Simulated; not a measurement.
Clean, relaxed (111) surface of Sn, space group Fd-3m (No. 227) (top face towards +c; atoms held fixed, by place in the list: 1, 2, 3):

```
CELL_PARAMETERS angstrom
4.62558 0.00000 0.00000
-2.31279 4.00587 0.00000
0.00000 0.00000 25.49773
ATOMIC_POSITIONS crystal
Sn 0.33333 0.66667 0.33336
Sn 0.00000 0.00000 0.37039
Sn 0.00000 0.00000 0.48148
Sn 0.66667 0.33333 0.51876
Sn 0.66667 0.33333 0.63201
Sn 0.33333 0.66667 0.66843
```

Computed with DFT PBEsol, scalar-relativistic, plane waves, PAW. Settings: cutoff 420 eV, Γ-centred mesh 9×9×1 on the computed 6-atom cell, Gaussian smearing of 0.10 eV; no spin polarisation. A dipole correction removes the field between periodic images along c.

Cu (atom) is adsorbed on the top face, one adsorbate per 18.5 Å², and relaxed from 3 starting sites (fractions of a and b). The adsorption energy is E(slab + adsorbate) − E(slab) − E(free adsorbate, spin-polarised where open-shell). Heights count from the highest slab atom after relaxation. Δφ is the top face's. Δp counts per cell along +c. Bonded neighbours lie within 1.25 times the sum of covalent radii (1.35 for H) and, on that scale, within 12 % of the closest. With the adsorbate the cell is lengthened along c to keep the vacuum.

```json
{"start": "top (Sn) at (0.33, 0.67)", "ends at": "(0.33, 0.67), 1 bonded neighbour (Sn)", "E_ads (eV)": "-2.30", "height (Å)": "2.41", "shortest contact": "Cu–Sn 2.41 Å", "Δφ (eV)": "-0.98", "Δp (e·Å)": "+0.097"}
{"start": "hollow (Sn-Sn) at (0.00, 0.00)", "ends at": "(0.00, 0.00), 6 bonded neighbours (Sn), largest slab move 0.6 Å", "E_ads (eV)": "-3.93", "height (Å)": "-0.93", "shortest contact": "Cu–Sn 2.75 Å", "Δφ (eV)": "-0.28", "Δp (e·Å)": "+0.029"}
{"start": "bridge (Sn-Sn) at (0.00, 0.50)", "ends at": "(0.42, 0.21), 3 bonded neighbours (Sn), largest slab move 0.6 Å", "E_ads (eV)": "-2.94", "height (Å)": "0.90", "shortest contact": "Cu–Sn 2.48 Å", "Δφ (eV)": "-0.01", "Δp (e·Å)": "0.000"}
```

Among the sites tried, the lowest end comes from the hollow (Sn-Sn) at (0.00, 0.00) start; other sites may lie lower.

Each end is the local minimum or symmetric point that its start leads to.

The adsorbed runs have no spin polarisation, so weakly bound open-shell ends lie too high.

Wall time of the runs, where recorded: PBEsol cell relaxation (2 atoms), 22 s on one thread of Intel Xeon Platinum 8375C (Ice Lake); PBEsol single point, 54 s on one thread (processor not recorded); PBEsol relaxation (4 runs, 6 to 7 atoms), 2.2 to 41 min each on one thread of Arm Neoverse V1. Launch command of the longest: `dft run input.yaml --threads 1 --pin off --max-ram 2560MiB --backend cpu --events-out ev --progress --plain --runs-dir out`. The times give a sense of scale, and aren't a controlled comparison. Some hosts were shared, and the program was a development build.
